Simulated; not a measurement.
KLuS2:
```
CELL_PARAMETERS angstrom
      1.97591     1.14079     7.30261
     -1.97591     1.14079     7.30261
      0.00000    -2.28159     7.30261
ATOMIC_POSITIONS crystal
  Lu 0.50000 0.50000 0.50000
  K  0.00000 0.00000 0.00000
  S  0.23308 0.23308 0.23308
  S  0.76692 0.76692 0.76692
```

Relaxed with r²SCAN. Special points in fractions of this cell's reciprocal vectors: Γ (0.000, 0.000, 0.000); T (0.500, 0.500, 0.500); H2 (0.817, 0.183, 0.500); H0 (0.500, -0.183, 0.183); L (0.500, 0.000, 0.000); S0 (0.341, -0.341, 0.000); S2 (0.659, 0.000, 0.341); F (0.500, 0.000, 0.500).

**Question.** List the band energies nearest the valence-band maximum at these points for r²SCAN with spin–orbit coupling (plane waves, PAW).

**Answer.** In eV from the valence-band maximum; about four levels below and three above (degenerate sets whole), none deeper than 8.9 eV; points with the same levels are listed once.

```
k                     below                above
--  -----------------------  -------------------
Γ     -0.09 -0.09 0.00 0.00  4.00 4.00 4.11 4.11
T   -0.19 -0.19 -0.10 -0.10  4.12 4.12 4.18 4.18
H2  -1.44 -1.44 -1.40 -1.40  4.20 4.20 4.98 4.98
L   -1.31 -1.31 -0.99 -0.99  3.12 3.12 5.21 5.21
S0  -1.45 -1.45 -1.42 -1.42  4.23 4.23 5.11 5.11
F   -1.00 -1.00 -0.87 -0.87  2.65 2.65 5.42 5.42
```

Space group R-3m. The workflow started from an entry of the Crystallography Open Database (COD, 301 K). Its standing as an ambient phase is unchecked. Symmetry was held in the r²SCAN relaxation; its stability against distortions is not shown here.

Potentials: the later of the program's two PAW sets.
